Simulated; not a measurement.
GeIr in space group Pnma (No. 62; Ge on 4c, Ir on 4c) under volume change, the unnamed program at the r²SCAN level (PAW), shape and atoms relaxed at each volume.

| V (Å³/atom) | E − E(relaxed) (meV/atom) | P (GPa) |
|---|---|---|
| 14.222 | 84.6 | 20.61 |
| 14.691 | 36.4 | 12.48 |
| 15.160 | 8.8 | 6.16 |
| 15.628 | 0.0 | -0.01 |
| 16.097 | 7.1 | -4.60 |
| 16.566 | [?] | [?] |
| 17.035 | [?] | [?] |

Task: Some entries are withheld; supply them.

Result: 
- 16.566, E − E(relaxed) (meV/atom): 26.5
- 16.566, P (GPa): -8.62
- 17.035, E − E(relaxed) (meV/atom): 57.0
- 17.035, P (GPa): -12.05

Task: What does a third-order Birch–Murnaghan fit give for V₀, B₀ and B′?

Result: V₀ = 15.65 Å³/atom, B₀ = 173 GPa, B′ = 4.7.

The workflow started from a Materials Project entry (that database holds measured and hypothetical structures alike); the Crystallography Open Database files this formula in space group No. 62, but the cells were not matched. Its standing as an ambient phase is unchecked. The cell keeps a stress of up to 0.2 GPa. The cell was relaxed with r²SCAN under the symmetry of its start; its stability against distortions is not shown here. The run is not spin-polarised. Spin–orbit coupling is left out wherever it is not named.

Potentials: the later of the program's two PAW sets.
